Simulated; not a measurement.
Rb2ScAgF6 in space group Fm-3m (No. 225; Rb on 8c, Sc on 4a, Ag on 4b, F on 24e) under volume change, the unnamed program at the LDA level (PAW), atoms relaxed at each volume in a fixed cubic cell.

| V (Å³/atom) | E − E(relaxed) (meV/atom) | P (GPa) | gap on the k-mesh (eV) |
|---|---|---|---|
| 14.478 | 31.3 | 7.76 | 2.88 |
| 14.955 | 13.0 | 4.66 | 2.89 |
| 15.432 | 3.0 | 2.10 | 2.90 |
| 15.910 | 0.0 | 0.00 | 2.91 |
| 16.387 | 2.7 | -1.73 | 2.92 |
| 16.864 | 10.0 | -3.14 | 2.94 |
| 17.341 | 21.1 | -4.27 | 2.96 |

**Question.** What does a third-order Birch–Murnaghan fit give for V₀, B₀ and B′?

**Answer.** V₀ = 15.91 Å³/atom, B₀ = 63.2 GPa, B′ = 5.6.

**Question.** How does the gap respond to pressure near equilibrium?

**Answer.** dE_g/d ln V ≈ 0.4 eV, so dE_g/dP = −(dE_g/d ln V)/B₀ ≈ -6.9 meV/GPa (for the gap sampled on this mesh).

The workflow started from a Materials Project entry (that database holds measured and hypothetical structures alike); the Crystallography Open Database copy checked does not list it. Its standing as an ambient phase is unchecked. The LDA relaxation kept the symmetry of its start. At this level the phase is dynamically unstable (imaginary phonons). The run is not spin-polarised. Spin–orbit coupling is left out wherever it is not named.

Potentials: the later of the program's two PAW sets.
